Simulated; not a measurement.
BC$_{3}$ as a free-standing sheet: computed properties

BC3:
```
CELL_PARAMETERS angstrom
      5.14840     0.00000     0.00000
     -2.57420     4.45865     0.00000
      0.00000     0.00000    26.00000
ATOMIC_POSITIONS crystal
  C  0.31716 0.15858 0.50000
  C  0.15858 0.31716 0.50000
  C  0.84142 0.15858 0.50000
  C  0.68284 0.84142 0.50000
  C  0.84142 0.68284 0.50000
  C  0.15858 0.84142 0.50000
  B  0.33333 0.66667 0.50000
  B  0.66667 0.33333 0.50000
```
The layer is periodic in x and y and isolated along z.

Method: r²SCAN+D4 (plane waves, PAW). Lattice and atoms are relaxed at this level; other levels are named.

### Structure

| Quantity | Value |
|---|---|
| In-plane lattice | a = 5.148 Å |
| Distance between the outermost nuclei | 0.00 Å |

### Electronic structure

| Item | Result |
|---|---|
| Band gap | 0.87 eV (indirect) |
| Valence-band maximum | at Γ |
| Conduction-band minimum | at M |
| Ionisation potential (Kohn–Sham) | 5.72 eV |
| Electron affinity (Kohn–Sham) | 4.85 eV |
| Electron effective mass, in the valley at M | 0.15 along x, 1.3 along y (mₑ) |
| Hole effective mass, in the valley at Γ | band 1: 0.69 mₑ; band 2: 0.34 mₑ |
| HSE06 gap on the r²SCAN+D4 cell | 1.82 eV |
| HSE06 ionisation potential | 6.47 eV |

### Charges

| Property | Result |
|---|---|
| Bader charges | C -0.69, B +2.07 e |

Space group P6/mmm (BC3-type). The layer was typed in or built on a layer type; whether it exists free-standing was not checked. It is flat by the symmetry kept. Symmetry was held in the r²SCAN+D4 relaxation; its stability against distortions is not shown here.

Potentials: the later of the program's two PAW sets.
